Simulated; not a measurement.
Input:

Input:
```yaml
crystal:
  lattice:
    - [4.7171121734, 0.0, 0.0]
    - [0.0, 4.7171121734, 0.0]
    - [0.0, 0.0, 3.1286863233]
  atoms:
    - { symbol: Zn, position: [0.5, 0.5, 0.5] }
    - { symbol: Zn, position: [0.0, 0.0, 0.0] }
    - { symbol: F, position: [0.6961642287, 0.6961642287, 0.0] }
    - { symbol: F, position: [0.3038357713, 0.3038357713, 0.0] }
    - { symbol: F, position: [0.8038357713, 0.1961642287, 0.5] }
    - { symbol: F, position: [0.1961642287, 0.8038357713, 0.5] }
kpoints:
  mp_grid: { grid: [6, 6, 9] }
basis: { xc_grid: 2 }
hamiltonian:
  xc: pbesol
  pseudopotentials: { kind: paw }
scf:
  occupations: { method: gaussian, width: 0.01 }
relax:
  f_tol: 0.002
  max_steps: 60
  cell: { stress_tol: 0.03 }
output: { eigenvalues: true }
```

Output (shortened):

```
Pseudopotential: Zn, paw, valence charge 12
Pseudopotential: F, paw, valence charge 7
Functional definition: PBEsol
Crystal: 6 atoms, lattice volume = 69.617 Å³
Basis set: ecut = 420 eV, 1395 PW (Γ), exchange–correlation on 64×64×48 points (8 copies of the dense FFT grid, shifted against one another)
Bands: 32, of which v1, the nominal top of the filled ones, is band 26 counted from 1 (25 counted from 0)
Symmetry: 16 space group operations
Space group: P42/mnm (ITA 136), of the structure as read, at distance tolerance 4.1e-5 Å
k-points: 50 of 324
SCF iter   1: F=—  HF=-9766.198975 eV  |F-HF|=—  |Δ(HF+E_count)|=         —  Δρ=1.62e-2  dr2=1.11e-1  ethr=1.77e-3  ⟨swp⟩=6.4  Hψ=6949  notcnv=0
preconditioner: auto → Resta (q_TF=auto, 2.599 Å⁻¹)
SCF iter   2: F=—  HF=-9766.165345 eV  |F-HF|=—  |Δ(HF+E_count)|=   3.36e-2  Δρ=2.14e-3  dr2=1.24e-3  ethr=2.13e-4  ⟨swp⟩=2.4  Hψ=3365  notcnv=0  defer=91
SCF iter   3: F=—  HF=-9766.165492 eV  |F-HF|=—  |Δ(HF+E_count)|=   1.48e-4  Δρ=1.16e-3  dr2=5.03e-4  ethr=2.38e-6  ⟨swp⟩=2.0  Hψ=1794  notcnv=0  defer=91
SCF iter   4: F=—  HF=-9766.165572 eV  |F-HF|=—  |Δ(HF+E_count)|=   7.99e-5  Δρ=1.14e-4  dr2=6.44e-6  ethr=9.67e-7  ⟨swp⟩=2.2  Hψ=1918  notcnv=0  defer=91
SCF iter   5: F=—  HF=-9766.165603 eV  |F-HF|=—  |Δ(HF+E_count)|=   3.05e-5  Δρ=1.09e-4  dr2=4.32e-6  ethr=1.24e-8  ⟨swp⟩=2.0  Hψ=2609  notcnv=0  defer=91
SCF iter   6: F=—  HF=-9766.165601 eV  |F-HF|=—  |Δ(HF+E_count)|=   1.87e-6  Δρ=1.44e-5  dr2=1.24e-7  ethr=8.30e-9  ⟨swp⟩=2.0  Hψ=2609  notcnv=0  defer=91
SCF iter   7: F=-9766.165601 eV  HF=-9766.165601 eV  |F-HF|=2.29e-8  |Δ(HF+E_count)|=   1.11e-7  Δρ=4.70e-6  dr2=1.17e-8  ethr=1.92e-10  ⟨swp⟩=7.9  Hψ=6645  notcnv=0
SCF 1 converged in 7 iterations: F = -9766.165601 eV  dr2 = 1.17e-8
relax step   1: F+E_penalty+E_count = -9766.16560107 eV  Δ(F+E_penalty+E_count) = +0.000e0 eV  max|allowed force component| = 2.864e-5 eV/Å  Δτ_max = 0.0000 Å  P = +0.005 GPa  Ω = 69.617 Å³  (7 SCF iters, dr2 threshold 1.00e-7 eV, accepted)
Crystal: 6 atoms, lattice volume = 69.617 Å³
iter 1 solved again at ethr=1.59e-7 eV; its pass at ethr=3.10e-3 eV (dr2=8.28e-5 eV) is discarded
SCF iter   1: F=—  HF=-9766.165587 eV  |F-HF|=—  |Δ(HF+E_count)|=         —  Δρ=5.42e-6  dr2=1.37e-8  ethr=1.59e-7  ⟨swp⟩=3.0  Hψ=10833  notcnv=0
preconditioner: auto → Resta (q_TF=auto, 2.599 Å⁻¹)
SCF iter   2: F=—  HF=-9766.165601 eV  |F-HF|=—  |Δ(HF+E_count)|=   1.39e-5  Δρ=3.05e-6  dr2=5.85e-9  ethr=2.63e-11  ⟨swp⟩=2.5  Hψ=3012  notcnv=0
SCF iter   3: F=—  HF=-9766.165601 eV  |F-HF|=—  |Δ(HF+E_count)|=   1.05e-8  Δρ=2.25e-6  dr2=2.31e-9  ethr=1.12e-11  ⟨swp⟩=2.0  Hψ=2740  notcnv=0
SCF iter   4: F=—  HF=-9766.165601 eV  |F-HF|=—  |Δ(HF+E_count)|=  7.75e-10  Δρ=8.91e-7  dr2=2.01e-10  ethr=4.44e-12  ⟨swp⟩=2.0  Hψ=2689  notcnv=0
SCF iter   5: F=—  HF=-9766.165601 eV  |F-HF|=—  |Δ(HF+E_count)|=  2.18e-11  Δρ=4.82e-7  dr2=7.29e-11  ethr=1.00e-12  ⟨swp⟩=2.2  Hψ=2508  notcnv=0
SCF iter   6: F=-9766.165601 eV  HF=-9766.165601 eV  |F-HF|=2.36e-11  |Δ(HF+E_count)|=  3.64e-11  Δρ=2.80e-7  dr2=2.07e-11  ethr=1.00e-12  ⟨swp⟩=4.0  Hψ=7697  notcnv=0
SCF 2 converged in 6 iterations: F = -9766.165601 eV  dr2 = 2.07e-11
relax step   2: F+E_penalty+E_count = -9766.16560107 eV  Δ(F+E_penalty+E_count) = -3.001e-9 eV  max|allowed force component| = 2.767e-5 eV/Å  Δτ_max = 0.0000 Å  P = +0.006 GPa  Ω = 69.617 Å³  stress off target by 1.08e-2 GPa  SCF on the basis re-selected at …
basis re-selected at this cell: Δ(F+E_penalty+E_count) = -3.001e-9 eV, ΔP = +0.000 GPa vs the last step
the relaxation is at rest under the 16 symmetry operations that the run kept from its start: a minimum is not shown …
SCF converged after 6 iterations
Free energy (F): -9766.165601 eV
Harris-Foulkes:  -9766.165601 eV  (|F-HF|=2.36e-11)
Internal energy: -9766.165601 eV  (E = F + TS)
E sigma→0 (E₀):  -9766.165601 eV
Fermi energy:    5.271827 eV
--- Per-component energies (eV) ---
  E_band       = -110.740933
  E_kinetic    = 1084.937426
  E_local      = -5774.159199  (includes V_loc(G=0)·N_el)
  E_nonlocal   = 1547.489238
  E_hartree    = 2311.351973
  E_xc         = -580.398676
  E_vxc        = -503.938043  (∫ρ·V_xc dr)
  E_paw        = -4375.522908  (= ΣΔE_a)
  E_vpaw       = -1087.781329  (= ΣTr[D̂ρ^β])
  E_aug_tail   = 0.007341  (compensation charges beyond the density's cutoff)
  E_ewald      = -3981.635276
  E_core_change = 1.764480  (= ΣΔE_core)
  E_smearing   =  0.000000  (= −TS)
  E_closure    =  0.000000  (closes the sum)
  Σ components = -9766.165601   (vs F -9766.165601, Δ=0.00e0)
  [band-id]    e_kinetic+e_local+e_nonlocal+2·e_hartree+e_vxc+e_vpaw+e_augmentation_tail = -110.740621   (vs E_band -110.740933, Δ=3.12e-4)
--- Forces (eV/Å), atoms counted from 1 ---
  atom   1  Zn     0.00000000     0.00000000     0.00000000
  atom   2  Zn     0.00000000     0.00000000     0.00000000
  atom   3  F     -0.00002767    -0.00002767     0.00000000
  atom   4  F      0.00002767     0.00002767     0.00000000
  atom   5  F      0.00002767    -0.00002767     0.00000000
  atom   6  F     -0.00002767     0.00002767     0.00000000
  max |Σ_I F_I| component: 1.73e-18 eV/Å
--- Stress (GPa, compression-positive) ---
        0.010797       0.000000       0.000000
        0.000000       0.010797       0.000000
        0.000000       0.000000      -0.004652
  P = ⅓ Tr σ = 0.0056 GPa (0.056 kbar)
--- Band table (eV; the first three rows and the last of 50) ---
  k-point 0: bands = ["-18.1617", "-17.3748", "-17.3748", "-17.3397", "-2.6857", "-1.7993", "-1.0290", "-1.0290", "-0.9545", "0.1945", "0.1945", "0.3475", "0.4525", "0.5230", "0.5655", "0.5655", "0.6231", "1.0217", "1.5288", "1.9359", "2.0646", "2.0646", …
  k-point 1: bands = ["-18.1199", "-17.3689", "-17.3689", "-17.3443", "-2.5848", "-1.7569", "-1.0557", "-1.0557", "-0.8816", "-0.0312", "0.2928", "0.2928", "0.3695", "0.5023", "0.5023", "0.5248", "0.6217", "1.2968", "1.2971", "1.9236", "2.0803", "2.0803", …
  k-point 2: bands = ["-18.0042", "-17.3652", "-17.3537", "-17.3537", "-2.3041", "-1.6502", "-1.0692", "-1.0692", "-0.6744", "-0.6030", "0.0061", "0.2828", "0.2828", "0.5158", "0.5306", "0.5306", "0.6099", "0.9758", "1.6336", "1.8908", "2.0947", "2.0947", …
  k-point 49: bands = ["-17.5515", "-17.5515", "-17.3617", "-17.3617", "-1.9354", "-1.9354", "-1.1629", "-1.1629", "-0.8952", "-0.8952", "-0.4801", "-0.4801", "0.3207", "0.3207", "0.6814", "0.6814", "0.9772", "0.9772", "2.0146", "2.0146", "2.1049", "2.1049", …
--- Relaxed structure (1 steps of the walk, 1 accepted, 1 SCFs on fresh bases) ---
  F+E_penalty+E_count = -9766.16560107 eV   max|allowed force component| = 2.767e-5 eV/Å   (the final SCF, on the basis selected at the relaxed cell)
  cell:  # Å, volume = 69.6169 Å³
    - [4.7171121734, 0.0, 0.0]
    - [0.0, 4.7171121734, 0.0]
    - [0.0, 0.0, 3.1286863233]
  atoms:
    - { symbol: Zn, position: [0.49999999999999994, 0.49999999999999994, 0.5] }
    - { symbol: Zn, position: [0.0, 0.0, 0.0] }
    - { symbol: F, position: [0.6961642287, 0.6961642287, 0.0] }
    - { symbol: F, position: [0.3038357713, 0.3038357713, 0.0] }
    - { symbol: F, position: [0.8038357712999998, 0.1961642287, 0.5] }
    - { symbol: F, position: [0.1961642287, 0.8038357712999998, 0.5] }
```

Cost: around 14 core-seconds (rough) on shared cores.

Space group P4_2/mnm (rutile). The cell was relaxed with PBEsol under the symmetry of its start.

Potentials: the later of the program's two PAW sets.

The program is a plane-wave DFT code.
